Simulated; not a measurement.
A plane-wave DFT run (scalar-relativistic PAW potentials unless the input names others): input and command.

```yaml
crystal:
  lattice:
    - [3.207362513, 0.0, 0.0]
    - [0.0, 3.207362513, 0.0]
    - [-1.6036812565, -1.6036812565, 4.8762634479]
  atoms:
    - { symbol: Ta, position: [-0.0077378666, -0.0077378666, -0.0154757333] }
    - { symbol: V, position: [0.3333333333, 0.3333333333, 0.6666666667], spin: 2.0 }
    - { symbol: Ta, position: [0.6744045333, 0.6744045333, 0.3488090666] }
basis:
  ecutwfc: 420
kpoints:
  mp_grid: { grid: [14, 14, 14] }
hamiltonian:
  xc: pbe
scf:
  occupations: { method: gaussian, width: 0.1 }
  max_iter: 100
output:
  forces: true
  eigenvalues: true
  stress: true
magnetization:
  spin_polarizeds: true
```

```bash
dft run input.yaml --threads 1 --pin off --max-ram 2560MiB --backend cpu --events-out ev --progress --plain --runs-dir out
```

**Question.** What is wrong with this input?

**Answer.** The program refuses it, because of a misspelt key (the key magnetization.spin_polarized typed as spin_polarizeds). With the key spelt rightly it is accepted.

Abridged log:
```
Error: YAML parse error: error: line 24 column 3: unknown field `spin_polarizeds`, expected one of spin_polarized, noncollinear, spin_orbit, initial_magnetization, per_species, retry_lost_moments, magnetic_field, spin_locking, spin_spiral
  --> <input>:24:3
   |
22 |   stress: true
23 | magnetization:
24 |   spin_polarizeds: true
   |   ^ unknown field `spin_polarizeds`, expected one of spin_polarized, noncollinear, spin_orbit, initial_magnetization, per_species, retry_lost_moments, magnetic_field, spin_locking, spin_spiral
```